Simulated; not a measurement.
## Tl2WF6: balancing the decomposition

Theory: DFT PBE, scalar-relativistic, plane waves, PAW. All cells share a 420 eV cutoff and Γ-centred k meshes spaced at most about 0.3 Å⁻¹ (about 0.25 or finer for metals, 2π included). Spin is collinear in cells that carry moments; the others ran without spin or lost their moments.

The zero of energy is the elements' standard structures at the same level (F₂ as a molecule); no fitted shifts are applied.

Temperature and zero-point effects are left out. Weakly bound directions are ill-defined at this level, which has no dispersion term (TlF Pbcm, WF6 Pnma). Spin–orbit coupling, which can matter for Tl and W, is left out. The magnetic state reached may not be the lowest.

A trial structure of Tl2WF6 (reached from: ordered vacancies on the cation sites of perovskite; relaxed: space group Fm-3m (No. 225), a = 8.945 Å) has a formation energy of -2.130 eV/atom. At its composition the lowest mixture among the elements and 6 reference phases computed alike (others may be missing) consists of these:

| phase | source | ΔE_f (eV/atom) |
| --- | --- | --- |
| W (solid) | element | 0.000 |
| TlF (Pbcm) | Materials Project | -1.731 |
| WF6 (Pnma) | Materials Project | -2.724 |

Question: Write the balanced decomposition and find its energy per atom, per formula unit and per mole of formula units.

Answer: Balancing Tl, W and F gives 3 Tl2WF6 → W + 6 TlF + 2 WF6. The left side holds 27 atoms, and the products take 1/27 (W), 12/27 (TlF) and 14/27 (WF6) of them. The mixture therefore lies at 1/27 × (0.000) + 12/27 × (-1.731) + 14/27 × (-2.724) = -2.182 eV/atom. The reaction energy is -2.182 − (-2.130) = -0.052 eV/atom. Times 9 atoms that is -0.468 eV per Tl2WF6, and times 96.485 it is -45 kJ per mole of Tl2WF6. Decomposition is downhill, so the trial structure is unstable against this mixture.
